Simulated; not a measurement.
NaF (zinc blende, F-43m) at seven volumes, DFT-r²SCAN with PAW potentials, scaled uniformly. One row is withheld.

```
V (Å³/atom)  P (GPa)  gap on the k-mesh (eV)
-----------  -------  ----------------------
14.769          4.35                    6.57
15.256          2.65                    6.46
15.743             ?                       ?
16.230         -0.01                    6.25
16.717         -1.04                    6.16
17.204         -1.91                    6.07
17.691         -2.65                    5.98
```

Question: Fit the shown pressures and predict the withheld one.

Answer: P = (3/2)B₀(x^(7/2) − x^(5/2))[1 + (3/4)(B′ − 4)(x − 1)] with x = (V₀/V)^(2/3). Least squares on the six rows gives V₀ = 16.226 Å³/atom, B₀ = 37.3 GPa, B′ = 4.55. At V = 15.743, x = 1.0204 and P = 1.21 GPa. The run itself gave 1.21 GPa.

Question: Do the same for the gap.

Answer: A parabola in y = ln(V/V₀) gives E_g = 6.25 + (-3.3)y + (1)y² eV; at y = -0.0302 that is 6.35 eV. The run gave 6.36 eV.

The start of the workflow was typed in or built on a structure type; neither database checked (COD, Materials Project) lists it. It is not the phase usual at ambient conditions (space group No. 225). Symmetry was held in the r²SCAN relaxation; its stability against distortions is not shown here.

Potentials: the later of the program's two PAW sets.
